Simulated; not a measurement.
# SnSe: gradients before and after relaxing the atoms

Start: a computed structure from the Materials Project (it need not be an observed phase), atoms as given.

Space group Pnma (No. 62); a = 11.6645, b = 4.1263, c = 4.7009 Å.

| site | Wyckoff | site symmetry | x | y | z |
| --- | --- | --- | --- | --- | --- |
| Sn | 4c | .m. | 0.6188 | 0.7500 | 0.3766 |
| Se | 4c | .m. | 0.1486 | 0.2500 | 0.5092 |

One atom of each set is listed.

Computed with an electronic-structure code: DFT, PBE, plane waves and PAW, scalar-relativistic, 420 eV cutoff, Γ-centred 3×8×7 k-points, Fermi–Dirac smearing 0.01 eV.

The largest force at the start is 0.21 eV/Å. Relaxing the ions at fixed cell moves them by 0.072 Å at most (atom 6, Se) and 0.053 Å rms. End positions:

Sn (0.6181, 0.7500, 0.3730)
Se (0.1457, 0.2500, 0.5227)

| site | moved (Å) | first shell before | first shell after | V_zz before (10²¹ V/m²) | η before |
| --- | --- | --- | --- | --- | --- |
| Sn | 0.019 | 3 Se at 2.77 Å | 3 Se at 2.80 Å | -10.70 | 0.36 |
| Se | 0.072 | 3 Sn at 2.77 Å | 3 Sn at 2.80 Å | -7.92 | 0.06 |

Task: What are V_zz and η after the relaxation?

Result: 

```tsv
site	V_zz after	η after	change of V_zz
Sn	-9.84	0.35	+0.86
Se	-6.74	0.17	+1.18
```

The largest change of V_zz is on Se, from -7.92 to -6.74. In per cent, |V_zz| changes by -8 on Sn, -15 on Se (all sites that start above 0.5).

Without spin–orbit coupling (the program notes it for Sn) the gradients can shift by some per cent, and by up to a factor of two, as the program warns.

Cost: of two timed runs behind this (inputs of 8 atoms), the shorter took 1.7 min of wall time and the longer 5.8 min, on one thread of Arm Neoverse N1. Launch command: `dft run input.yaml --threads 1 --pin off --max-ram 3072MiB --backend cpu --events-out ev --progress --plain --runs-dir out`. The hosts were shared, and the program was a development build.
